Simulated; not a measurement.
SrTe:
```
CELL_PARAMETERS angstrom
      0.00000     3.30346     3.30346
      3.30346     0.00000     3.30346
      3.30346     3.30346     0.00000
ATOMIC_POSITIONS crystal
  Sr 0.00000 0.00000 0.00000
  Te 0.50000 0.50000 0.50000
```

Tensor components refer to the Cartesian frame of this cell.

**Question.** Give the high-frequency dielectric tensor and the Born effective charge tensors of the independent atoms from DFPT, the unnamed program at the PBEsol level (PAW).

**Answer.** 
ε∞:
```
6.21  0.00  0.00
0.00  6.21  0.00
0.00  0.00  6.21
```
Z* of atom 1 (Sr), rows: field, columns: displacement, in e:
```
2.39  0.00  0.00
0.00  2.39  0.00
0.00  0.00  2.39
```
Z* of atom 2 (Te), rows: field, columns: displacement, in e:
```
-2.39   0.00   0.00
 0.00  -2.39   0.00
 0.00   0.00  -2.39
```

Space group Fm-3m (rock salt). Symmetry was held in the PBEsol relaxation. Spin–orbit coupling is left out wherever it is not named.

Potentials: the later of the program's two PAW sets.
